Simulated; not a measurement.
## How far is this Zn2SnN2 from the hull?

These are results of DFT PBE, scalar-relativistic, plane waves, PAW, not measurements. All cells share a 420 eV cutoff and Γ-centred k meshes spaced at most about 0.3 Å⁻¹ (about 0.25 or finer for metals, 2π included). No spin polarisation.

The zero of energy is the elements' standard structures at the same level (N₂ as a molecule); no fitted shifts are applied. The references include grey tin.

These are static total energies at zero pressure. No dispersion correction is applied, so the spacing and binding between layers, chains or molecules are poorly described.

The competitors are the elements and 8 reference phases of this chemical system (from databases or known types: Zn2Sn, Zn2SnN2, Zn3N2, Zn3Sn, Zn3SnN, ZnSn2N2, ZnSn3, ZnSnN2), relaxed at the same level; other known phases may be missing.

The candidate was reached from: random cell.

Space group P-3m1 (No. 164). a = 4.558 Å, b = 4.558 Å, c = 10.756 Å, α = 90.00°, β = 90.00°, γ = 120.00°
| atom | site | symmetry | x | y | z |
| --- | --- | --- | --- | --- | --- |
| Zn | 2d | 3m. | 0.3333 | 0.6667 | 0.9336 |
| Sn | 1a | -3m. | 0.0000 | 0.0000 | 0.0000 |
| N | 2c | 3m. | 0.0000 | 0.0000 | 0.5512 |

Question: Into what would it decompose?

Answer: Its formation energy is 0.267 eV/atom. The lowest competing mixture at this composition is this:

| phase | space group | source | share of atoms | ΔE_f (eV/atom) |
| --- | --- | --- | --- | --- |
| Zn | - | element | 0.4000 | -0.0039 |
| Sn | - | element | 0.2000 | 0.000 |
| N₂ gas | - | element | 0.4000 | 0.000 |

The lowest database cell of Zn (-0.0039) lies slightly below the reference, hence the non-zero entry.

The mixture lies at -0.002 eV/atom, and the candidate lies 0.27 eV/atom above it. The candidate matches no cell in the subsets of the Crystallography Open Database and the Materials Project at hand. Such a cell could exist only far from equilibrium. It holds N–N pairs as short as in free N₂ molecules (shortest 1.10 Å).
